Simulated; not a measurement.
H:
```cif
data_H4
_chemical_formula_sum 'H4'
_space_group_name_H-M_alt 'P63/mmc'
_space_group_IT_number 194
_space_group_name_Hall '-P 6c 2c'
_cell_length_a 3.42217
_cell_length_b 3.42217
_cell_length_c 5.03620
_cell_angle_alpha 90.000
_cell_angle_beta 90.000
_cell_angle_gamma 120.000
loop_
_atom_site_label
_atom_site_type_symbol
_atom_site_symmetry_multiplicity
_atom_site_Wyckoff_symbol
_atom_site_fract_x
_atom_site_fract_y
_atom_site_fract_z
_atom_site_occupancy
H1 H 4 f 0.33333 0.66667 0.17546 1
```

Relaxed with plane-wave PAW PBE+D3(BJ). Indices refer to the conventional cell of P6_3/mmc, a = b = 3.422 Å, c = 5.036 Å, α = β = 90.00°, γ = 120.00°.

Task: Simulate the powder diffraction pattern (neutron, λ = 1.5401 Å; lines above 1 %) up to 2θ = 90°.

Result: Simulated powder pattern, neutron, λ = 1.5401 Å (kinematic, ideal powder, no thermal factors, coherent scattering alone; the 30 strongest lines at most, above 1 %, up to 2θ = 90°):

```csv
2θ (°),d (Å),I/Imax (%),hkl
30.12,2.964,28,(1 0 -1 0)
35.09,2.554,100,(1 0 -1 1)
35.61,2.518,9.5,(0002)
47.32,1.919,8.6,(1 0 -1 2)
53.49,1.711,40,(1 1 -2 0)
62.62,1.482,7.9,(2 0 -2 0)
63.63,1.461,1.3,(1 0 -1 3)
65.60,1.422,35,(2 0 -2 1)
65.93,1.415,21,(1 1 -2 2)
74.16,1.277,4.4,(2 0 -2 2)
86.86,1.120,11,(2 1 -3 0)
89.54,1.093,49,(2 1 -3 1)
```

The cell was relaxed with PBE+D3(BJ) under the symmetry of its start. The substance is a gas or liquid at ambient conditions; this is its low-temperature solid.

Potentials: the later of the program's two PAW sets.
